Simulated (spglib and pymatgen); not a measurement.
## EuSe structure problem

EuSe is modelled in the cubic space group Fm-3m (No. 225), the rock salt structure, Pearson symbol cF8. Cell: a = 6.129 Å, b = 6.129 Å, c = 6.129 Å, α = 90.00°, β = 90.00°, γ = 90.00°. Eu on 4a is surrounded by 6 Se at 3.064 Å (octahedral). Se on 4b is surrounded by 6 Eu at 3.064 Å (octahedral). (Neighbours: up to the widest gap in distance over summed covalent radii, below 1.35, at either atom; cation-cation contacts left out.)

**Question.** Compute the powder pattern for Cu Kα radiation (λ = 1.54184 Å).

**Answer.** Simulated powder pattern, Cu Kα, λ = 1.54184 Å (kinematic, ideal powder, no thermal factors, no anomalous dispersion; the 30 strongest lines at most, above 1 %, up to 2θ = 90°):

| 2θ (°) | d (Å) | I/Imax (%) | hkl |
|---|---|---|---|
| 25.17 | 3.538 | 18 | (111) |
| 29.14 | 3.064 | 100 | (200) |
| 41.68 | 2.167 | 76 | (220) |
| 49.31 | 1.848 | 9.5 | (311) |
| 51.66 | 1.769 | 27 | (222) |
| 60.42 | 1.532 | 13 | (400) |
| 66.50 | 1.406 | 3.8 | (331) |
| 68.46 | 1.370 | 34 | (420) |
| 76.08 | 1.251 | 26 | (422) |
| 81.63 | 1.179 | 2.9 | (511)+(333) |

The structure is the DFT-relaxed one (GGA, GGA+U or r2SCAN) of Materials Project entry mp-21009. By spglib and pymatgen, symprec 0.01 Å.
